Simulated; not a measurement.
Simulated powder pattern, Fe Kα, λ = 1.93735 Å (kinematic, ideal powder, no thermal factors, no anomalous dispersion; the 30 strongest lines at most, above 1 %, up to 2θ = 90°):

```
2θ (°)  d (Å)  I/Imax (%)
------  -----  ----------
40.65   2.789          39
47.29   2.415         100
69.10   1.708          58
83.37   1.457          17
88.00   1.395          19
```

The pattern belongs to a structure relaxed with PBE (plane waves, PAW).

### Question
Which of these materials gives this?
A) MgO, P4_2/mmc (Mg on 2c, O on 2e)
B) PbO2, rutile
C) CaO, rock salt
D) BaTiO3, cubic perovskite

### Answer
C, CaO, rock salt

### Question
Give the lattice parameters.

### Answer
a = 4.831 Å.

Space group Fm-3m (rock salt). The cell was relaxed with PBE under the symmetry of its start.

Potentials: the later of the program's two PAW sets.
